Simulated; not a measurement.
B4C:
```
CELL_PARAMETERS angstrom
      4.37121     2.78984     0.00000
     -4.37121     2.78984     0.00000
     -2.41763     0.00000     4.40832
ATOMIC_POSITIONS crystal
  B  0.49175 0.50825 0.83834
  B  0.50201 0.17614 0.48398
  B  0.82386 0.49799 0.48398
  B  0.49408 0.83091 0.50544
  B  0.16909 0.50592 0.50544
  B  0.30705 0.69295 0.18084
  B  0.68960 0.31040 0.81193
  B  0.30287 0.18816 0.69506
  B  0.81184 0.69713 0.69506
  B  0.69619 0.81750 0.29881
  B  0.18250 0.30381 0.29881
  B  0.00040 0.99960 0.98788
  C  0.50331 0.49669 0.17563
  C  0.12560 0.87440 0.88130
  C  0.87851 0.12149 0.10361
```

This is the PBEsol-relaxed structure. x, y and z are the axes in which the lattice vectors are written.

All from the unnamed program at the PBEsol level (PAW), unless another level is named. Predict the formation energy from the elements (no fitted shifts).

-103 meV/atom.

Give the band gap.

2.82 eV (indirect).

What about the smallest direct gap on the standard path?

3.02 eV.

And the conduction-band minimum?

at A (k = 0.000, 0.000, 0.500).

Space group Cm. The first step of the workflow began from a Materials Project structure, measured or hypothetical; the Crystallography Open Database copy checked does not list it. Its standing as an ambient phase is unchecked. The PBEsol relaxation kept the symmetry of its start; phonons on a q-mesh show no instability. The references are the lowest solids computed at this level, not always the standard phases.

Potentials: the earlier of the program's two PAW sets. The files were generated under PBE; for other functionals the program regenerates the frozen cores, and for LDA and PBEsol the local potential too.
